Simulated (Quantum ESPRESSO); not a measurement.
```
Li3S4Sb
1.0
    6.16206     0.00000     0.00000
    0.00000     6.16206     0.00000
    0.00000     0.00000     6.16206
Li Sb S
3 1 4
Direct
  0.00000   0.00000   0.50000
  0.50000   0.00000   0.00000
  0.00000   0.50000   0.00000
  0.00000   0.00000   0.00000
  0.22409   0.22409   0.22409
  0.22409   0.77591   0.77591
  0.77591   0.77591   0.22409
  0.77591   0.22409   0.77591
```
The cell was made here from a computed Materials Project entry: S5 and its equivalents moved by 0.04 Å along (0.58, 0.58, 0.58), space group kept. The parent is Li3SbS4 in P-43m; whether this form has been observed was not checked. Stability against distortions was not tested.

A lattice sum over point charges, one formal value an element (Li +1, Sb +5, S -2), with no Sternheimer factor, costs far less than a self-consistent run. Taken along the main axis of each site's self-consistent tensor, it gives:

```
site                  V along that axis, point charges (a.u.)
--------------------  ---------------------------------------
S (atoms 5, 6, 7, 8)                                    0.079
```

Task: How do the values of PBE PAW (JTH datasets; density from pw.x of a modified build of Quantum ESPRESSO, gradients reconstructed from it by a script) compare?

Result: 
```csv
site,"Vzz, PAW (a.u.)",PAW over point charges
S,2.012,26
```
  Cores are frozen. Against all-electron runs on small test molecules, this scheme's |Vzz| missed by −3 % on S.
